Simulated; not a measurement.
Data:

```
CELL_PARAMETERS angstrom
      0.00000     2.61489     2.61489
      2.61489     0.00000     2.61489
      2.61489     2.61489     0.00000
ATOMIC_POSITIONS crystal
  Mg 0.00000 0.00000 0.00000
  S  0.50000 0.50000 0.50000
```

What is the symmetry of this crystal? Give space group, standard cell and sites.

Cubic, point group m-3m, Pearson symbol cF8, rock salt structure; the primitive cell holds 2 atoms. Sites, in one of the equivalent choices of origin:

Space group Fm-3m (No. 225); a = 5.2298 Å, b = 5.2298 Å, c = 5.2298 Å, α = 90.00°, β = 90.00°, γ = 90.00°

```
atom  site  symmetry       x       y       z
----  ----  --------  ------  ------  ------
Mg      4a      m-3m  0.0000  0.0000  0.0000
S       4b      m-3m  0.5000  0.5000  0.5000
```

Relaxed structure: PBE, not spin-polarised, no dispersion term. The cell is a decorated prototype, which may or may not be a known phase. Analysis: spglib and pymatgen, 0.01 Å.
